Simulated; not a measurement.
# What settings do to one calculation: rocksalt alloy of MgO and CdO (6 of 8 Mg sites exchanged), 16 atoms with displaced atoms

unnamed code (PAW, plane waves), atoms fixed. The base input:

```yaml
crystal:
  lattice:
    - [9.085922, 0.000000, 0.000000]
    - [0.000000, 4.542961, 0.000000]
    - [0.000000, 0.000000, 4.542961]
  atoms:
    - { symbol: O, position: [0.249657, 0.989039, 0.989229] }
    - { symbol: O, position: [0.756098, 0.011779, 0.995905] }
    - { symbol: O, position: [0.006804, 0.515404, 0.997190] }
    - { symbol: O, position: [0.500093, 0.483565, 0.994296] }
    - { symbol: O, position: [0.001467, 0.005849, 0.495298] }
    - { symbol: O, position: [0.502389, 0.989756, 0.488459] }
    - { symbol: O, position: [0.245880, 0.481091, 0.486606] }
    - { symbol: O, position: [0.743629, 0.514919, 0.501597] }
    - { symbol: Mg, position: [0.993941, 0.014604, 0.011011] }
    - { symbol: Mg, position: [0.001060, 0.512135, 0.484348] }
    - { symbol: Cd, position: [0.497433, 0.996914, 0.002577] }
    - { symbol: Cd, position: [0.251535, 0.503074, 0.011593] }
    - { symbol: Cd, position: [0.745130, 0.499732, 0.991426] }
    - { symbol: Cd, position: [0.255014, 0.006800, 0.498344] }
    - { symbol: Cd, position: [0.745230, 0.002659, 0.489579] }
    - { symbol: Cd, position: [0.499238, 0.498353, 0.495606] }
kpoints:
  mp_grid: { grid: [2, 2, 2], shift: [0.5, 0.5, 0.5] }
hamiltonian:
  xc: pbesol
scf:
  occupations: { method: fermi_dirac, width: 0.01 }
output:
  forces: true
  eigenvalues: true
  stress: true
  populations: true
```

Command:

```sh
dft run in.yaml --threads 7 --pin off --max-ram 13300MiB --runs-dir r --events-out ev --progress --plain
```

It converged in 8 iterations and 1.9 s of wall time on 7 threads of a Neoverse-V2 processor, on a host shared with other runs; peak host memory 0.83 GiB; largest force component 1.27 eV/Å, pressure 8.35 GPa. The cutoff was the default, 420 eV. The base isn't a converged reference: it has few k points, and its atoms are unrelaxed. Each run below changes the keys shown and caps the iterations.

```tsv
run	changed	ending	iterations	free energy less the base (meV per atom)	rms change of forces (eV/Å)	change of pressure (GPa)	wall time (s, shared host)
1	mixing beta 0.4, n_extra_bands 60, max_iter 70	converged	8	0.0	0.000	0.00	2.2 CPU
2	max_iter 14, initial_magnetization 4, k points the Γ point alone	converged	14	-215.0	0.532	-14.09	1.6 CPU
3	ecutwfc 480 eV, width 0.5 eV, max_iter 60, k points the single k point (½, ½, ½)	converged	8	570.7	0.799	17.25	0.7 CPU
4	mixing beta 1.0, ecutrho_ratio 6, mixing algorithm broyden, max_iter 50	converged	9	0.0	0.000	0.00	1.8 CPU
5	max_iter 50, total_charge -1	converged	12	other zero	0.274	2.77	2 CPU
6	dr2_threshold 1e-05, max_iter 70	converged	6	0.0	0.000	0.00	1.5 CPU
7	mixing algorithm broyden, max_iter 80	converged	9	0.0	0.000	0.00	1.8 CPU
8	n_extra_bands 1, xc r2scan, max_iter 100	converged	9	other zero	0.099	1.65	4.2 CPU
9	xc hf, mixing algorithm broyden, dispersion rvv10, max_iter 50	refused	–	–	–	–	–
10	mixing algorithm linear, max_iter 90	refused	–	–	–	–	–
```

«Other zero»: another functional, charge or dispersion term moves the zero of energy, so the difference says nothing of accuracy.

Which changes leave the result alone, and which of the same physical model moves the forces most?

The forces move by under 0.002 eV/Å in runs 1, 4, 6, 7. Run 3 (ecutwfc 480 eV, width 0.5 eV, max_iter 60, k points the single k point (½, ½, ½)) moves them most among the runs with the same functional, charge and dispersion term, by 0.799 eV/Å.

Why did some runs give no result?

- run 9: inconsistent input (hamiltonian.dispersion, hamiltonian.xc): `dispersion: rvv10` has no transferable b for PBE exchange — Sabatini et al. (2013) fitted b=6.3 to rPW86, and the PBE refits of Peng & Perdew (2017) are task-dependent (b=6.6 S22 / b=10.0 layered). …
- run 10: YAML parse error: error: line 30 column 24: unknown variant `linear`, expected one of auto, anderson, broyden, msr1
